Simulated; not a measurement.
## CmNi3 (BiF3-type structure)

The computed numbers are results of PBEsol, scalar-relativistic (collinear spin) in a plane-wave PAW code at 420 eV, Γ-centred 8×8×8 mesh, 0.05 eV Gaussian smearing; PAW files: the program's generated set soft_2.

```cif
data_structure
_symmetry_space_group_name_H-M 'P 1'
_symmetry_Int_Tables_number 1
_cell_length_a 4.3920
_cell_length_b 4.3920
_cell_length_c 4.3920
_cell_angle_alpha 60.000
_cell_angle_beta 60.000
_cell_angle_gamma 60.000
_cell_volume 59.91
loop_
_atom_site_label
_atom_site_type_symbol
_atom_site_fract_x
_atom_site_fract_y
_atom_site_fract_z
_atom_site_occupancy
Cm1 Cm 0.00000 0.00000 0.00000 1
Ni1 Ni 0.50000 0.50000 0.50000 1
Ni2 Ni 0.25000 0.25000 0.25000 1
Ni3 Ni 0.75000 0.75000 0.75000 1
```

This is a trial structure made by placing the elements on a prototype's sites, so it needn't be the stable form.

Magnetic state: ferromagnetic, site spin moments Cm 6.40; Ni 0.15, 0.12 μB.

At this volume the pressure is -7.1 GPa, so the search was stopped short, and this level's equilibrium lies at a smaller volume.

Path: Γ–X–U | K–Γ–L–W–X, with Γ = (0.000, 0.000, 0.000), X = (0.500, 0.000, 0.500), U = (0.625, 0.250, 0.625), K = (0.375, 0.375, 0.750), L = (0.500, 0.500, 0.500), W = (0.500, 0.250, 0.750) in reciprocal vectors of the calculation's cell.

Levels between -4 and 4 eV from the Fermi level at the path's named points:
```tsv
point	spin	below E_F (eV)	above E_F (eV)
Γ	up	-3.30 -3.30 -2.26 -2.26 -2.26 -2.20 -2.14 -2.14 -2.14 -1.80 -1.80 -1.80 -1.70 -1.70 -1.70 -1.50 -1.50 -1.50 -0.78 -0.78 -0.66 -0.66	1.66 1.66 1.66
Γ	down	-3.11 -3.11 -2.01 -2.01 -2.01 -1.69 -1.69 -1.69 -1.31 -1.31 -1.31 -0.69 -0.69 -0.55 -0.55	0.95 1.41 1.41 1.41 1.91 1.91 1.91 2.13 2.13 2.13
X	up	-2.94 -2.94 -2.75 -2.53 -2.53 -2.39 -2.28 -2.28 -1.94 -1.94 -1.94 -1.47 -0.96 -0.87 -0.83 -0.83 -0.83 -0.83 -0.81 -0.60 -0.40	0.10 0.94 2.07 2.07
X	down	-3.84 -2.66 -2.39 -2.26 -2.11 -2.11 -1.65 -1.65 -1.30 -1.27 -0.74 -0.71 -0.61 -0.61 -0.26 -0.04	1.17 1.17 1.31 1.97 1.98 1.98 2.00 2.11 3.14 3.14
U and K	up	-3.89 -2.98 -2.92 -2.87 -2.56 -2.53 -2.50 -2.16 -2.15 -1.99 -1.96 -1.59 -1.57 -1.25 -1.16 -1.14 -1.03 -0.78 -0.73 -0.71 -0.41 -0.40 -0.04	0.30 1.62 2.19
U and K	down	-3.96 -3.60 -2.64 -2.53 -2.30 -1.97 -1.96 -1.92 -1.71 -1.36 -1.23 -0.94 -0.89 -0.64 -0.58 -0.37	0.07 0.27 1.36 1.68 1.88 2.01 2.05 2.06 2.07 2.55 3.07
L	up	-3.83 -2.86 -2.86 -2.72 -2.52 -2.52 -2.08 -2.06 -2.06 -2.02 -2.02 -1.95 -1.79 -1.71 -1.71 -1.25 -1.25 -1.17 -0.67 -0.67 -0.35 -0.35	0.07 1.08 1.08 3.98
L	down	-3.45 -2.32 -2.32 -2.28 -2.28 -2.13 -1.82 -1.82 -1.74 -1.58 -1.58 -0.69 -0.69 -0.46 -0.46 -0.04	1.36 1.49 1.49 1.81 1.81 1.92 2.10 2.10 2.13
W	up	-3.52 -3.52 -2.83 -2.64 -2.64 -2.52 -2.43 -2.21 -2.21 -1.97 -1.78 -1.60 -1.44 -1.44 -1.09 -1.04 -1.04 -0.92 -0.76 -0.76 -0.47 -0.18 -0.07	0.46 0.46 3.75 3.75
W	down	-3.94 -3.19 -3.19 -2.54 -2.03 -2.03 -1.94 -1.57 -1.51 -1.51 -1.50 -1.09 -0.69 -0.69 -0.49 -0.31 -0.07	0.50 0.50 1.95 1.95 2.00 2.02 2.02 2.06 2.13
```

(1) By these bands, is it a metal or an insulator, and if it has a gap, where are the band edges on this path?

Answer:

(1) A metal: bands cross the Fermi level.

Without a U the 5f levels of Cm lie too near the Fermi level, so their share of the states there, and what hangs on it, is overstated. No spin–orbit coupling, a notable omission for heavy elements. The run wasn't fully tested for a lower electronic state. Site moments are of spin, integrated over atomic spheres. No antiparallel order was tried.

Run time: the run behind this (4 atoms in its input, 2 SCF iterations) took 12 s of wall time on 4 threads (processor not recorded). The program was a development build.
